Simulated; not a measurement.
A: CdTe (wurtzite), a = b = 4.632 Å, c = 7.596 Å, α = β = 90.00°, γ = 120.00°
B: CdS (wurtzite), a = b = 4.1636 Å, c = 6.7672 Å, α = β = 90.00°, γ = 120.00°
C: Tl (hcp, Mg type), a = 3.520 Å, b = 3.520 Å, c = 5.602 Å, α = 90.00°, β = 90.00°, γ = 120.00°
D: PtF₄ (space group Fdd2), a = 9.288 Å, b = 9.566 Å, c = 5.736 Å, α = 90.00°, β = 90.00°, γ = 90.00°

Scan: energy against volume (even scaling of the relaxed cell, symmetry kept). All come from one method, each on a k mesh of its own. All were relaxed with their symmetry unable to fall. PtF4 is run without spin polarisation and with no Hubbard U. Spin-orbit coupling is left out. This structure of CdTe comes from the Materials Project and wasn't matched to a measured cell, so whether it has been observed is unchecked; the measured ambient cells at hand have space group No. 216.

Order them by bulk modulus at fixed cell shape (fitted) (highest first) at the level r2SCAN (plane waves to 500 eV, PAW, scalar-relativistic).

B (60.3 GPa), D (48.9 GPa), A (40.1 GPa), C (31.9 GPa)

(Under strain, the slope of the energy per volume gives the stress and its curvature an elastic modulus.)
